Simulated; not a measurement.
InGaP₂:
```xyz
4
Lattice="1.9995 1.1544 6.5607 -1.9995 1.1544 6.5607 0.0000 -2.3089 6.5607" Properties=species:S:1:pos:R:3 pbc="T T T"
In     0.0000     0.0000     9.8271
Ga     0.0000     0.0000    19.6810
P      0.0000     0.0000    17.3326
P      0.0000     0.0000     7.2851
```

Relaxed with PBEsol. Special points in fractions of this cell's reciprocal vectors: Γ (0.000, 0.000, 0.000); T (0.500, 0.500, 0.500); H2 (0.813, 0.187, 0.500); H0 (0.500, -0.187, 0.187); L (0.500, 0.000, 0.000); S0 (0.344, -0.344, 0.000); S2 (0.656, 0.000, 0.344); F (0.500, 0.000, 0.500).

Question: List the band energies nearest the valence-band maximum at these points for DFT-PBEsol with spin–orbit coupling with PAW potentials.

Answer: In eV from the valence-band maximum; about four levels below and three above (degenerate sets whole), none deeper than 8.9 eV; points with the same levels are listed once.

```json
[
 {"k": "Γ", "below": "-0.06 -0.06 0.00 0.00", "above": "0.62 0.62 1.61 1.61"},
 {"k": "T", "below": "-0.48 -0.48 -0.38 -0.38", "above": "1.12 1.12 2.33 2.33"},
 {"k": "H2", "below": "-2.26 -2.25 -2.05 -2.00", "above": "2.41 2.46 2.55"},
 {"k": "L", "below": "-2.31 -2.31 -1.73 -1.73", "above": "1.83 1.83 2.73 2.73"},
 {"k": "S0", "below": "-2.40 -2.35 -2.02 -1.99", "above": "2.19 2.20 3.43 3.44"},
 {"k": "F", "below": "-1.25 -1.25 -1.08 -1.08", "above": "1.14 1.14 1.49 1.49"}
]
```

Space group R3m. The workflow started from a Materials Project entry (that database holds measured and hypothetical structures alike); the Crystallography Open Database copy checked does not list it. With In and Ga taken as one species the cell has the higher symmetry F-43m, so it may be an ordered model of a mixed-site phase. Whether it is the stable phase at ambient conditions was not checked. The cell was relaxed with PBEsol under the symmetry of its start; of distortions, only those at the zone centre were tested.

Potentials: the later of the program's two PAW sets.
